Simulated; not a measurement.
## Energy ranking of SmAgTe₂ structures

Computed with DFT PBE, scalar-relativistic, plane waves, PAW, and for the lanthanide a 4f-in-core norm-conserving potential. All cells share a 690 eV cutoff and Γ-centred k meshes spaced at most about 0.3 Å⁻¹ (about 0.25 or finer for metals, 2π included). No spin polarisation.

The zero of energy is the elements' standard structures at the same level; no fitted shifts are applied.

These are static total energies at zero pressure. The comparison covers the computed candidates alone. Spin–orbit coupling, which can matter for Te, is left out. Kohn–Sham gaps at this level usually fall short of measured ones. The missing spin–orbit coupling can work the other way here. The reference form of Te is held partly by dispersion forces, which this level lacks.

Invented guesses were relaxed alike, and ends that match in structure were merged. ΔE counts from the first row. Coordination counts Te atoms around Ag and Sm (those within 1.25 times the shortest such distance or 1.15 times the sum of covalent radii, 1.27 where that leaves under three; the shortest distance is added where it exceeds 1.18 times the sum of covalent radii). The ends were matched against large subsets of the Crystallography Open Database and the Materials Project, so a missing match doesn't prove that a structure is unreported.

```csv
#,reached from,type and space group,atoms,Å³/atom,coordination,ΔE (meV/atom),gap on mesh (eV),in databases
1,RbLuSe2 type (R-3m),R-3m (No. 166),4,30.3,"Sm 6, Ag 6",0,0.82,no match
2,random cell,P6mm (No. 183),4,38.8,"Sm 6, Ag 6 from 3.8 Å",773,0.00,no match
3,random cell,P6/mmm (No. 191),4,33.4,"Sm 2, Ag 2",944,0.00,no match
```

The lowest: Space group R-3m (No. 166), trigonal, a = 4.479 Å, c = 20.913 Å. Around Sm lie 6 Te at 3.15 Å; Ag is surrounded by 6 Te at 3.08 Å; Te has 3 Ag at 3.08 Å and 3 Sm at 3.15 Å. Its energy over the elements is −0.848 eV/atom. It lies below the elements, which doesn't yet make it stable against other compounds or structures. An observed structure of this formula, if there is one, may be missing.

```cif
data_structure
_symmetry_space_group_name_H-M 'R-3m:H'
_symmetry_Int_Tables_number 166
_cell_length_a 4.4794
_cell_length_b 4.4794
_cell_length_c 20.9132
_cell_angle_alpha 90.000
_cell_angle_beta 90.000
_cell_angle_gamma 120.000
_cell_volume 363.40
loop_
_atom_site_label
_atom_site_type_symbol
_atom_site_symmetry_multiplicity
_atom_site_Wyckoff_symbol
_atom_site_fract_x
_atom_site_fract_y
_atom_site_fract_z
_atom_site_occupancy
Sm1 Sm 3 a 0.00000 0.00000 0.00000 1
Ag1 Ag 3 b 0.66667 0.33333 0.83333 1
Te1 Te 6 c 0.33333 0.66667 0.91371 1
```

The second: Space group P6mm (No. 183), hexagonal, a = 5.461 Å, c = 6.009 Å. Sm is surrounded by 2 Ag at 2.99–3.02 Å and 6 Te at 3.25 Å; Ag is surrounded by 2 Sm at 2.99–3.02 Å and 6 Te at 3.84 Å; Te is surrounded by 3 Te at 3.15 Å, 3 Sm at 3.25 Å and 3 Ag at 3.84 Å. Counting Te atoms around Ag and Sm, the first has Sm 6, Ag 6 and the second has Sm 6, Ag 6 from 3.8 Å. Cells relaxed within their symmetry can be saddle points. Some structure types and database cells were kept out of the candidates from the start, so a known form may be missing.

The lanthanide is trivalent by construction, without f bands, f moments or other valences. The reference runs of the other elements, and any phases without the lanthanide, used 420 eV, which shifts energies against them by under 10 meV/atom. The lanthanide's reference is the lowest of its hcp, dhcp and fcc cells.
